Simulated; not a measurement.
# Property card for CsCl

CsCl:
```
CsCl
1.0
    0.00000     3.36829     3.36829
    3.36829     0.00000     3.36829
    3.36829     3.36829     0.00000
Cs Cl
1 1
Direct
  0.00000   0.00000   0.00000
  0.50000   0.50000   0.50000
```

Space group Fm-3m (No. 225), rock salt; conventional cell a = b = c = 6.7366 Å, α = β = γ = 90.00°.

Method: the unnamed program at the LDA level (PAW). Geometry: relaxed at this level of theory. Other levels are named where they apply.

**Cell and energy**

* **Volume per atom**: 38.21 Å³
* **Density**: 3.66 g/cm³
* **Formation energy from the elements (no fitted shifts)**: -2.00 eV/atom

**Electronic structure**

- Band gap: 4.73 eV (indirect)
- Valence-band maximum: at X
- Conduction-band minimum: at Γ
- Smallest direct gap on the standard path: 4.88 eV
- Electron effective mass: 0.38 mₑ (isotropic)
- Hole effective mass: 0.56, 8.1, 8.1 mₑ (principal values)

**Mechanics**

- Bulk modulus (Birch–Murnaghan fit): 194 kbar
- Pressure derivative B′: 5.3
- Elastic constants (relaxed ions, GPa): C11 = 46.6, C12 = 5.8, C44 = 3.2
- Mechanical stability: stable (all eigenvalues of C positive)
- Hill bulk and shear moduli: 19.4 and 7.5 GPa
- Young's modulus: 19.9 GPa
- Poisson's ratio: 0.33
- Debye temperature from the elastic constants: 142 K

**Dielectric response**

Electronic dielectric constant ε∞ (DFPT): 2.64
Static dielectric constant ε0 (ions relaxed, cell fixed): 5.47
Born charges (a third of the trace): Cs +1.26, Cl -1.26 e

**Phonons**

- Highest zone-centre frequency (without LO–TO term) = 114 cm⁻¹
- Zone-centre stability = no imaginary mode at Γ
- Dynamical stability on the path = stable (no imaginary branch)
- Zero-point energy = 15.9 meV/atom
- Vibrational entropy at 300 K = 50.6 J/(K·mol of atoms)

The workflow started from a Materials Project entry (that database holds measured and hypothetical structures alike); the Crystallography Open Database files this formula in space group No. 225, but the cells were not matched. It is not the phase usual at ambient conditions (space group No. 221). Symmetry was held in the LDA relaxation. The references are the lowest solids computed at this level, not always the standard phases (solids in place of the gases). Spin–orbit coupling is left out wherever it is not named.

Potentials: the earlier of the program's two PAW sets. The files were generated under PBE; for other functionals the program regenerates the frozen cores, and for LDA and PBEsol the local potential too.
